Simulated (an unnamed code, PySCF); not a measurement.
Q: Find candidates with atomisation energy 860 to 1300 kcal/mol (CCSD(T)/CBS(cc-pVTZ,cc-pVQZ) + [CCSDT(Q) - CCSD(T)]/cc-pVDZ + core + X2C, the unnamed code); orbital gap 6.6 to 8.4 eV (r2SCAN/def2-TZVP, PySCF); highest occupied level -7.2 to -5 eV (PBE/def2-TZVP, PySCF).

A: One answer among several that fit: 

```tsv
substance	atomisation energy	orbital gap	highest occupied level	conditions
C3H8O (SMILES CCOC)	1097.7 kcal/mol	7.33 eV	-5.77 eV	electronic, to ground-state atoms. No spin-orbit coupling; gas phase, geometry B3LYP-D3(BJ)/def2-SVP
C2H6O2 (SMILES OCCO)	911.5 kcal/mol	7.07 eV	-6.04 eV	electronic, to ground-state atoms. No spin-orbit coupling; gas phase, geometry B3LYP-D3(BJ)/def2-SVP
```

Stability and synthesis are not judged here.
